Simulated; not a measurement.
La2O3 (La2O3 or Ni2Al3 type, P-3m1) under volume change, HSE06 in a plane-wave PAW code, shape and atoms relaxed at each volume.

| V (Å³/atom) | E − E(relaxed) (meV/atom) | P (GPa) | gap on the k-mesh (eV) |
|---|---|---|---|
| 14.860 | 55.8 | 13.06 | 5.25 |
| 15.350 | 23.7 | 8.10 | 5.28 |
| 15.839 | 5.7 | 3.78 | 5.29 |
| 16.329 | 0.0 | 0.01 | 5.28 |
| 16.819 | 5.1 | -3.29 | 5.26 |
| 17.309 | 19.5 | -6.12 | 5.22 |

### Question
What does a third-order Birch–Murnaghan fit give for V₀, B₀ and B′?

### Answer
V₀ = 16.33 Å³/atom, B₀ = 117 GPa, B′ = 3.6.

Symmetry was held in the HSE06 relaxation. Spin–orbit coupling is left out wherever it is not named.

Potentials: the later of the program's two PAW sets.
